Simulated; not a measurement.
MgO:
```xyz
4
Lattice="3.4847 0.0000 0.0000 -1.7423 3.0178 0.0000 0.0000 0.0000 4.1843" Properties=species:S:1:pos:R:3 pbc="T T T"
Mg     1.7423     1.0059     3.1382
Mg     0.0000     2.0119     1.0461
O      1.7423     1.0059     1.0461
O      0.0000     2.0119     3.1382
```

Relaxed with HSE06.

Task: Give charges and volumes of the independent atoms from Bader basins, with the unnamed program at the HSE06 level (PAW).

Result: 

| atom | Bader charge (e) | Bader volume (Å³) |
|---|---|---|
| Mg1 | +1.73 | 4.8 |
| O3 | -1.73 | 17.2 |

Space group P6_3/mmc. The first step of the workflow began from a Materials Project structure, measured or hypothetical; the Crystallography Open Database copy checked does not list it. It is not the phase usual at ambient conditions (space group No. 225). The cell was relaxed with HSE06 under the symmetry of its start; its stability against distortions is not shown here.

Potentials: the earlier of the program's two PAW sets. The files were generated under PBE; for other functionals the program regenerates the frozen cores, and for LDA and PBEsol the local potential too.
